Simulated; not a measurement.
BaPtSb-type PaNiGe

Level of theory: DFT, LDA, scalar-relativistic, collinear spin; plane waves to 420 eV with PAW datasets, Γ-centred 10×10×8 mesh, 0.05 eV Gaussian smearing. The datasets are the program's generated set soft_2.

```
Pa Ni Ge
1.0
     4.04374    0.00000    0.00000
    -2.02187    3.50198    0.00000
     0.00000    0.00000    3.67327
Pa Ni Ge
1 1 1
Direct
  0.00000 0.00000 0.00000
  0.66667 0.33333 0.50000
  0.33333 0.66667 0.50000
```

The start was a prototype's sites filled with these elements, not a measured cell.

Magnetic state: non-magnetic, site spin moments none.

Task: Which orbitals carry the states at the Fermi level, and how many states are there?

Result: Within 0.1 eV of it: Pa 5f 48 %, Pa 6d 31 %, Ni 3d 9 % (shares among the projected shells). The density of states at the Fermi level is about 3.3 states/eV per cell, averaged over 0.3 eV.

Density of states (tetrahedra, averaged over 0.3 eV; states/eV per cell of 3 atoms; energy in eV from the Fermi level):

| E (eV) | DOS |
| --- | --- |
| -5.50 | 0.1 |
| -5.20 | 0.9 |
| -4.90 | 1.9 |
| -4.60 | 1.7 |
| -4.30 | 1.7 |
| -4.00 | 1.1 |
| -3.70 | 2.2 |
| -3.40 | 3.6 |
| -3.10 | 4.9 |
| -2.80 | 3.8 |
| -2.50 | 9.4 |
| -2.20 | 5.7 |
| -1.90 | 3.4 |
| -1.60 | 3.0 |
| -1.30 | 2.6 |
| -1.00 | 2.9 |
| -0.70 | 2.9 |
| -0.40 | 2.5 |
| -0.10 | 3.1 |
| 0.20 | 2.6 |
| 0.50 | 6.5 |
| 0.80 | 12.3 |
| 1.10 | 13.9 |
| 1.40 | 7.9 |
| 1.70 | 2.9 |
| 2.00 | 1.9 |
| 2.30 | 1.3 |
| 2.60 | 0.5 |
| 2.90 | 0.8 |

The calculation's cell holds 45 valence electrons, an odd number. Without magnetic order each band takes two, so one stays part-filled and the crystal must be a metal. (Only strong correlation, outside this picture, could make a Mott insulator of it.)

These numbers lack spin–orbit coupling. The starting moments died out; a magnetic state reached from other starts isn't excluded.

Run time: the run behind this (3 atoms in its input, 2 SCF iterations) took 39 s (wall time) on 4 threads (processor not recorded). The program was a development build.
